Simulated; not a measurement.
From formation energies to a reaction energy: HfO

Computed with an electronic-structure code, DFT PBE, scalar-relativistic, plane waves, PAW. All cells share a 420 eV cutoff and Γ-centred k meshes spaced at most about 0.3 Å⁻¹ (about 0.25 or finer for metals, 2π included). No spin polarisation.

Energies over the elements count from the elements' standard structures at the same level (O₂ as a molecule), with no fitted energy shifts.

These are static total energies at zero pressure. Spin–orbit coupling, which can matter for Hf, is left out.

A trial structure of HfO (reached from: close-packed anion layers stacked A, repeated with a shift to B; relaxed: space group R-3m (No. 166), a = 2.959 Å, c = 9.560 Å) has a formation energy of -2.011 eV/atom. At its composition the lowest mixture among the elements and 1 reference phase computed alike (others may be missing) consists of these:

```
        phase             source  ΔE_f (eV/atom)
   Hf (solid)            element          -0.001
HfO2 (P2_1/c)  Materials Project          -3.461
```

The lowest database cell of Hf (-0.001) lies slightly below the reference, hence the non-zero entry.

**Question.** Write the balanced decomposition and find its energy per atom, per formula unit and per mole of formula units.

**Answer.** Balancing Hf and O gives 2 HfO → Hf + HfO2. The left side holds 4 atoms, and the products take 1/4 (Hf) and 3/4 (HfO2) of them. The mixture therefore lies at 1/4 × (-0.001) + 3/4 × (-3.461) = -2.596 eV/atom. The reaction energy is -2.596 − (-2.011) = -0.585 eV/atom. Times 2 atoms that is -1.170 eV per HfO, and times 96.485 it is -113 kJ per mole of HfO. Decomposition is downhill, so the trial structure is unstable against this mixture.
